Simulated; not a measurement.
Input:

MoSe:
```xyz
2
Lattice="3.1069 0.0000 0.0000 0.0000 3.1069 0.0000 0.0000 0.0000 3.1069" Properties=species:S:1:pos:R:3 pbc="T T T"
Mo     0.0000     0.0000     0.0000
Se     1.5535     1.5535     1.5535
```

This is the PBEsol-relaxed structure.

**Question.** All from the unnamed program at the PBEsol level (PAW), unless another level is named. Give the highest zone-centre frequency.

**Answer.** 152 cm⁻¹.

**Question.** Give the Hill bulk and shear moduli.

**Answer.** 204 and 131 GPa.

**Question.** Next, the elastic constants (relaxed ions, GPa)?

**Answer.** C11 = 402, C12 = 105, C44 = 121.

Space group Pm-3m (CsCl type). The cell is a constructed one: a structure type filled with these elements; neither database checked (COD, Materials Project) lists it. Whether it is the stable phase at ambient conditions was not checked. Symmetry was held in the PBEsol relaxation; its stability against distortions is not shown here. The run is not spin-polarised. As this level gives no gap, shear constants depend on the k-mesh and smearing (Fermi–Dirac, 0.1 eV here). As this level gives no gap, phonon frequencies hold no LO–TO term and depend on the k-mesh and smearing (Fermi–Dirac, 0.1 eV here).

Potentials: the earlier of the program's two PAW sets. The files were generated under PBE; for other functionals the program regenerates the frozen cores, and for LDA and PBEsol the local potential too.
